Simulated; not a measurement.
An input:

Input:
```yaml
crystal:
  lattice:
    - [-4.2167694924, 4.2167694924, 4.2167694924]
    - [4.2167694924, -4.2167694924, 4.2167694924]
    - [4.2167694924, 4.2167694924, -4.2167694924]
  atoms:
    - { symbol: Ir, position: [0.5, 0.5, 0.5] }
    - { symbol: Ir, position: [0.0, 0.0, 0.5] }
    - { symbol: Ir, position: [0.5, 0.0, 0.0] }
    - { symbol: Ir, position: [0.0, 0.5, 0.0] }
    - { symbol: As, position: [0.4937667853, 0.1458853255, 0.3478814598] }
    - { symbol: As, position: [0.7980038657, 0.1458853255, 0.6521185402] }
    - { symbol: As, position: [0.5062332147, 0.8541146745, 0.6521185402] }
    - { symbol: As, position: [0.2019961343, 0.8541146745, 0.3478814598] }
    - { symbol: As, position: [0.3478814598, 0.4937667853, 0.1458853255] }
    - { symbol: As, position: [0.6521185402, 0.7980038657, 0.1458853255] }
    - { symbol: As, position: [0.6521185402, 0.5062332147, 0.8541146745] }
    - { symbol: As, position: [0.3478814598, 0.2019961343, 0.8541146745] }
    - { symbol: As, position: [0.1458853255, 0.3478814598, 0.4937667853] }
    - { symbol: As, position: [0.1458853255, 0.6521185402, 0.7980038657] }
    - { symbol: As, position: [0.8541146745, 0.6521185402, 0.5062332147] }
    - { symbol: As, position: [0.8541146745, 0.3478814598, 0.2019961343] }
kpoints:
  mp_grid: { grid: [5, 5, 5] }
  band_path:
    path:
      - [[0.0, 0.0, 0.0], [0.5, -0.5, 0.5], [0.0, 0.0, 0.5], [0.0, 0.0, 0.0], [0.25, 0.25, 0.25], [0.5, -0.5, 0.5]]  # Γ-H-N-Γ-P-H
      - [[0.25, 0.25, 0.25], [0.0, 0.0, 0.5]]  # P-N
      - [VBM, CBM]
    npoints: 10
basis: { xc_grid: 2 }
hamiltonian:
  xc: lda
  pseudopotentials: { kind: paw }
scf:
  n_extra_bands: 32
  convergence: { dr2_threshold: 0.0000000001 }
  occupations: { method: fixed }
checkpoint: { write: static.run }
output:
  forces: true
  stress: true
  eigenvalues: true
  cutoff_correction: 700 eV
  dos:
    e_range: [-15.0, 12.0]
    de: 0.05
    nscf_kmesh: { grid: [7, 7, 7] }
    projected: { site_lists: { cell: [As, Ir] } }
```

How many symmetry operations and irreducible k-points will the run report?

24 operations, 11 of 125 k-points.

With a cutoff of 420 eV, how many plane waves at Γ?

5895.

It took roughly 5 core-minutes on shared server cores.

Space group Im-3. The workflow started from an entry of the Crystallography Open Database (COD). Its standing as an ambient phase is unchecked. The LDA relaxation kept the symmetry of its start; of distortions, only those at the zone centre were tested. The run is not spin-polarised. Scalar-relativistic: spin–orbit coupling is off unless named, which matters more the heavier the elements.

Potentials: the later of the program's two PAW sets.

The program is a plane-wave DFT code.
